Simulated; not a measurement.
Question: Monolayer Ti3F2N2 (M3X2T2 MXene-type, P-3m1 in the vacuum cell, 7 atoms) is relaxed with the unnamed program at the PBE level (PAW). What in-plane lattice and thickness result?

Answer: a = 3.025 Å; 7.19 Å between the outermost nuclei.

Electronic character: metallic. Work function: 4.38 eV. Highest zone-centre frequency: 16.28 THz. Dynamical stability at Γ: no clearly imaginary mode.

The layer was typed in or built on a layer type; whether it exists free-standing was not checked. Symmetry was held in the PBE relaxation. The run is not spin-polarised. Without spin polarisation and U, an open-shell compound can come out a false metal. As this level gives no gap, phonon frequencies hold no LO–TO term and depend on the k-mesh and smearing (Fermi–Dirac, 0.1 eV here).

Potentials: the later of the program's two PAW sets.
